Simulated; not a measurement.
The relaxed structure here is a generated cell of ZnCu: the first start was made by placing the elements on the sites of a structure type, and the end was not matched to a known phase here, so it may be hypothetical. Known forms of ZnCu include space group No. 221.

One stationary structure of ZnCu. Calculation: PBE (plane waves to 420 eV, PAW, scalar-relativistic).

```xyz
4
Lattice="-1.8284 1.8284 3.9004 1.8284 -1.8284 3.9004 1.8284 1.8284 -3.9004" Properties=species:S:1:pos:R:3 pbc="T T T"
Cu     0.0000     1.8284     1.9502
Cu     0.0000     0.0000     0.0000
Zn     1.8284     0.0000     1.9502
Zn     0.0000     0.0000     3.9004
```

Q: Find the space group and the Wyckoff positions (tolerance 0.01 Å).

A: Space group I4₁/amd, origin choice 1 (No. 141); a = 3.657 Å, b = 3.657 Å, c = 7.801 Å, α = 90.00°, β = 90.00°, γ = 90.00°

| atom | site | symmetry | x | y | z |
|---|---|---|---|---|---|
| Cu | 4a | -4m2 | 0.0000 | 0.0000 | 0.0000 |
| Zn | 4b | -4m2 | 0.0000 | 0.0000 | 0.5000 |

Q: Give the shortest distances between elements (the closest pairs, up to four, under 3.6 Å).

A: Cu–Zn 2.59 Å; Cu–Cu 2.67 Å; Zn–Zn 2.67 Å.

* **Volume per atom**: 13.04 Å³
* **Band gap**: no gap (metallic)
* **Density of states at the Fermi level**: about 0.22 states/eV/atom (0.05 eV Fermi–Dirac broadening, 18×18×18 k-mesh)

No spin polarisation in the result.

The run could not lose the symmetry of its start, so the end can be a saddle point.

It was reached from a disturbed copy of a Immm (No. 71) cell, against which it lies -0.21 eV/atom.
